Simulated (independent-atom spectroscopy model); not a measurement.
**X-ray reflectivity of MgF₂ / Ni / GaP / LiNbO₃ / GaN**

Model calculation of the specular X-ray reflectivity by Parratt recursion with Névot-Croce roughness and Henke factors; no beam divergence or background; θ is the grazing angle of incidence, not 2θ. Photon energy 8047.8 eV; layers from the top.

```tsv
layer	density (g/cm³)	thickness (nm)	roughness of its top (nm)
MgF₂	2.98	54.7	0.13
Ni	8.24	1.69	0.22
GaP	4.09	1.72	0.16
LiNbO₃	4.63	3.17	0.57
GaN	6.15	substrate	0.65
```

| θ (°) | log₁₀ R |
| --- | --- |
| 0.07 | 0.00 |
| 0.09 | 0.00 |
| 0.11 | 0.00 |
| 0.13 | -0.01 |
| 0.15 | -0.01 |
| 0.17 | -0.01 |
| 0.19 | -0.01 |
| 0.21 | -0.01 |
| 0.23 | -0.02 |
| 0.25 | -0.09 |
| 0.27 | -0.09 |
| 0.29 | -0.26 |
| 0.31 | -0.14 |
| 0.33 | -0.34 |
| 0.35 | -0.91 |
| 0.37 | -2.25 |
| 0.39 | -1.95 |
| 0.41 | -1.63 |
| 0.43 | -1.64 |
| 0.45 | -2.95 |
| 0.47 | -1.90 |
| 0.49 | -1.58 |
| 0.51 | -2.13 |
| 0.53 | -2.41 |
| 0.55 | -1.70 |
| 0.57 | -1.85 |
| 0.59 | -2.75 |
| 0.61 | -2.02 |
| 0.63 | -1.82 |
| 0.65 | -2.26 |
| 0.67 | -2.63 |
| 0.69 | -2.03 |
| 0.71 | -2.07 |
| 0.73 | -2.72 |
| 0.75 | -2.54 |
| 0.77 | -2.16 |
| 0.79 | -2.36 |
| 0.81 | -3.11 |
| 0.83 | -2.58 |
| 0.85 | -2.34 |
| 0.87 | -2.65 |
| 0.89 | -3.33 |
| 0.91 | -2.67 |
| 0.93 | -2.51 |
| 0.95 | -2.88 |
| 0.97 | -3.41 |
| 0.99 | -2.75 |
| 1.01 | -2.64 |
| 1.03 | -3.05 |
| 1.05 | -3.38 |
| 1.07 | -2.80 |
| 1.09 | -2.74 |
| 1.11 | -3.17 |
| 1.13 | -3.33 |
| 1.15 | -2.84 |
| 1.17 | -2.83 |
| 1.19 | -3.29 |
| 1.21 | -3.29 |
| 1.23 | -2.88 |
| 1.25 | -2.94 |

The reflectivity stays below one half from 0.33° on. Away from its ends the grid shows 13 minima deeper than 0.02 in log₁₀ R, and log₁₀ R is -2.9 at 1.25°. Above the critical angle this step would barely resolve the fastest fringes.
